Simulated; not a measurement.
The relaxed structure here is a generated cell of TiB2: the first start was made by placing the elements on the sites of a structure type, and the end was not matched to a known phase here, so it may be hypothetical. Known forms of TiB2 include space group No. 191.

The end point of a relaxation of TiB2. These are PBEsol (plane waves to 420 eV, PAW, scalar-relativistic) values and carry that method's errors.

```xyz
6
Lattice="3.0582 -2.2153 0.0000 3.0582 2.2153 0.0000 -2.0580 0.0000 4.0497" Properties=species:S:1:pos:R:3 pbc="T T T"
B      1.8287     1.5458     0.6220
B      3.2587     1.5458     1.4029
B      2.2297    -1.5458     3.4278
B      0.7997    -1.5458     2.6468
Ti     2.5437    -0.7250     1.0124
Ti     1.5147     0.7250     3.0373
```

Q: Find the space group and the Wyckoff positions (tolerance 0.01 Å).

A: Space group C2/c (No. 15); a = 6.116 Å, b = 4.431 Å, c = 4.543 Å, α = γ = 90.00°, β = 116.94°

| atom | site | symmetry | x | y | z |
|---|---|---|---|---|---|
| B | 8f | 1 | 0.1493 | 0.1511 | 0.3464 |
| Ti | 4e | 2 | 0.0000 | 0.6636 | 0.2500 |

Q: Give the shortest distances between elements (the closest pairs, up to four, under 3.6 Å).

A: B–B 1.63 Å; B–Ti 2.31 Å; Ti–Ti 2.69 Å.

* **Volume per atom**: 9.15 Å³
* **Band gap**: no gap (metallic)
* **Density of states at the Fermi level**: about 0.24 states/eV/atom (0.05 eV Fermi–Dirac broadening, 14×14×12 k-mesh)

No spin polarisation in the result.

The run could not lose the symmetry of its start, so the end can be a saddle point.

It was reached from a disturbed copy of a Fddd (No. 70) cell, against which it lies -0.45 eV/atom.
